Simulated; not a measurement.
Q: Name crystals whose computed values (the unnamed program at the r²SCAN level (PAW)) fall in these windows: Θ_D (K) 500 to 640; B₀ by P(V) fit (GPa) 190 to 240.

A: 

```csv
crystal,Θ_D (K),B₀ by P(V) fit (GPa)
"YNbN3, cubic perovskite",572,208
"AlNi3, Cu3Au type",538,202
"Ni, fcc (Cu type)",517,216
"AlRu, CsCl type",537,220
"ZrC, NiAs type",636,226
```
Others may fit too.

Spin orders computed, not proven ground states: AlNi3, Cu3Au type ferromagnetic; Ni, fcc (Cu type) ferromagnetic. Typed or built starts, not in the databases checked: YNbN3, cubic perovskite. Not the usual ambient phase: ZrC, NiAs type. Weakly spin-polarised, with a net moment of about 0.24 μB per cell in the relaxed cell (not a proven ground state): YNbN3, cubic perovskite. All cells were relaxed under the symmetry of their starts (and spin orders); stability against distortions was not tested throughout. Rows with no word on spin ran without spin polarisation. Scalar-relativistic: spin–orbit coupling is off unless named, which matters more the heavier the elements.

Potentials: the later of the program's two PAW sets.
